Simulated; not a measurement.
# An input for InAs with Be replacing In

```yaml
crystal:
  lattice:
    - [0.0, 9.054, 9.054]
    - [9.054, 0.0, 9.054]
    - [9.054, 9.054, 0.0]
  atoms:
    - { symbol: BEx, position: [0.0, 0.0, 0.0] }
    - { symbol: In, position: [0.0, 0.0, 0.3333333333] }
    - { symbol: In, position: [0.0, 0.0, 0.6666666667] }
    - { symbol: In, position: [0.0, 0.3333333333, 0.0] }
    - { symbol: In, position: [0.0, 0.3333333333, 0.3333333333] }
    - { symbol: In, position: [0.0, 0.3333333333, 0.6666666667] }
    - { symbol: In, position: [0.0, 0.6666666667, 0.0] }
    - { symbol: In, position: [0.0, 0.6666666667, 0.3333333333] }
    - { symbol: In, position: [0.0, 0.6666666667, 0.6666666667] }
    - { symbol: In, position: [0.3333333333, 0.0, 0.0] }
    - { symbol: In, position: [0.3333333333, 0.0, 0.3333333333] }
    - { symbol: In, position: [0.3333333333, 0.0, 0.6666666667] }
    - { symbol: In, position: [0.3333333333, 0.3333333333, 0.0] }
    - { symbol: In, position: [0.3333333333, 0.3333333333, 0.3333333333] }
    - { symbol: In, position: [0.3333333333, 0.3333333333, 0.6666666667] }
    - { symbol: In, position: [0.3333333333, 0.6666666667, 0.0] }
    - { symbol: In, position: [0.3333333333, 0.6666666667, 0.3333333333] }
    - { symbol: In, position: [0.3333333333, 0.6666666667, 0.6666666667] }
    - { symbol: In, position: [0.6666666667, 0.0, 0.0] }
    - { symbol: In, position: [0.6666666667, 0.0, 0.3333333333] }
    - { symbol: In, position: [0.6666666667, 0.0, 0.6666666667] }
    - { symbol: In, position: [0.6666666667, 0.3333333333, 0.0] }
    - { symbol: In, position: [0.6666666667, 0.3333333333, 0.3333333333] }
    - { symbol: In, position: [0.6666666667, 0.3333333333, 0.6666666667] }
    - { symbol: In, position: [0.6666666667, 0.6666666667, 0.0] }
    - { symbol: In, position: [0.6666666667, 0.6666666667, 0.3333333333] }
    - { symbol: In, position: [0.6666666667, 0.6666666667, 0.6666666667] }
    - { symbol: As, position: [0.0833333333, 0.0833333333, 0.0833333333] }
    - { symbol: As, position: [0.0833333333, 0.0833333333, 0.4166666667] }
    - { symbol: As, position: [0.0833333333, 0.0833333333, 0.75] }
    - { symbol: As, position: [0.0833333333, 0.4166666667, 0.0833333333] }
    - { symbol: As, position: [0.0833333333, 0.4166666667, 0.4166666667] }
    - { symbol: As, position: [0.0833333333, 0.4166666667, 0.75] }
    - { symbol: As, position: [0.0833333333, 0.75, 0.0833333333] }
    - { symbol: As, position: [0.0833333333, 0.75, 0.4166666667] }
    - { symbol: As, position: [0.0833333333, 0.75, 0.75] }
    - { symbol: As, position: [0.4166666667, 0.0833333333, 0.0833333333] }
    - { symbol: As, position: [0.4166666667, 0.0833333333, 0.4166666667] }
    - { symbol: As, position: [0.4166666667, 0.0833333333, 0.75] }
    - { symbol: As, position: [0.4166666667, 0.4166666667, 0.0833333333] }
    - { symbol: As, position: [0.4166666667, 0.4166666667, 0.4166666667] }
    - { symbol: As, position: [0.4166666667, 0.4166666667, 0.75] }
    - { symbol: As, position: [0.4166666667, 0.75, 0.0833333333] }
    - { symbol: As, position: [0.4166666667, 0.75, 0.4166666667] }
    - { symbol: As, position: [0.4166666667, 0.75, 0.75] }
    - { symbol: As, position: [0.75, 0.0833333333, 0.0833333333] }
    - { symbol: As, position: [0.75, 0.0833333333, 0.4166666667] }
    - { symbol: As, position: [0.75, 0.0833333333, 0.75] }
    - { symbol: As, position: [0.75, 0.4166666667, 0.0833333333] }
    - { symbol: As, position: [0.75, 0.4166666667, 0.4166666667] }
    - { symbol: As, position: [0.75, 0.4166666667, 0.75] }
    - { symbol: As, position: [0.75, 0.75, 0.0833333333] }
    - { symbol: As, position: [0.75, 0.75, 0.4166666667] }
    - { symbol: As, position: [0.75, 0.75, 0.75] }
total_charge: -1
kpoints:
  mp_grid: { grid: [2, 2, 2] }
scf:
  occupations: { method: fermi_dirac, width: 0.01 }
  max_iter: 75
hamiltonian:
  xc: pbe
  pseudopotentials: { kind: paw }
output:
  forces: true
  stress: true
  populations: true
  efg:
    quadrupole_moments_barn: { Be: 0.05288, In: 0.772, As: 0.311 }
    contact_densities: true
```

```sh
dft run input.yaml --threads 4 --pin off --max-ram 8192MiB --backend cpu --events-out ev --progress --plain --runs-dir out
```

Task: Does this calculation finish, and if not, why?

Result: The program refused the input. The input holds an unknown element. The program says:

```
Error: YAML parse error: error: line 7 column 17: `BEx` is not an element symbol (H … Og, case-exact)
 --> <input>:7:17
  |
5 |     - [9.054, 9.054, 0.0]
6 |   atoms:
7 |     - { symbol: BEx, position: [0.0, 0.0, 0.0] }
  |                 ^ `BEx` is not an element symbol (H … Og, case-exact)
8 |     - { symbol: In, position: [0.0, 0.0, 0.3333333333] }
9 |     - { symbol: In, position: [0.0, 0.0, 0.6666666667] }
  |
```

Against a sound input the change was `crystal.atoms[0].symbol`: Be → BEx; `scf.max_iter`: not typed → 75.

With the sound settings the run converges and gives V_zz (10²¹ V/m²) In2 -1.98 (η 0.27), In5 0.37 (η 0.00), In9 0.39 (η 0.00), In15 -0.26 (η 0.77), As28 -5.50 (η 0.00), As29 -1.42 (η 0.42), among others; a site carries the number of its first atom in the input. The run isn't spin-polarised, and a state with spin may lie lower. The defect repeats with the cell of 54 atoms, so it feels its images: sites between two images don't show the values beside a lone defect, and zeros or small values of η there can come from the images' arrangement. A uniform background compensates the cell's charge. The defect cell has no gap above 0.1 eV on its mesh, so the values can hang on the smearing and the k-mesh. Without spin–orbit coupling (the program notes it for In) the gradients can shift by some per cent, and by up to a factor of two, as the program warns. The neighbours have not yet relaxed around the defect (largest force 1.6 eV/Å), so a real crystal will differ.
